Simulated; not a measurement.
SiO2:
```
CELL_PARAMETERS angstrom
      3.99110    -4.32227     0.00000
      3.99110     4.32227     0.00000
      0.00000     0.00000     4.70184
ATOMIC_POSITIONS crystal
  Si 0.97268 0.65221 0.36586
  Si 0.02732 0.34779 0.86586
  Si 0.65221 0.97268 0.63414
  Si 0.34779 0.02732 0.13414
  O  0.51690 0.10232 0.39266
  O  0.48310 0.89768 0.89266
  O  0.10232 0.51690 0.60734
  O  0.89768 0.48310 0.10734
  O  0.25255 0.25255 0.00000
  O  0.74745 0.74745 0.50000
  O  0.13974 0.86026 0.25000
  O  0.86026 0.13974 0.75000
```

This is the LDA-relaxed structure. Tensor components refer to the Cartesian frame of this cell.

All from the unnamed program at the LDA level (PAW), unless another level is named. Estimate the electronic dielectric constant ε∞ (DFPT).

2.33 (xx), 2.37 (yy), 2.41 (zz).

What about the largest static χ(2) component?

0.55 pm/V.

Predict the static dielectric constant ε0 (ions relaxed, cell fixed).

4.05 (xx), 4.38 (yy), 4.65 (zz).

Predict the Born charges (a third of the trace).

Si +3.32, O -1.72 to -1.64 e.

Space group C222_1. The workflow started from a Materials Project entry (that database holds measured and hypothetical structures alike); the Crystallography Open Database files this formula in space group No. 20, but the cells were not matched. It is not the phase usual at ambient conditions (space group No. 92, 152, 154). The cell was relaxed with LDA under the symmetry of its start; its stability against distortions is not shown here.

Potentials: the later of the program's two PAW sets.
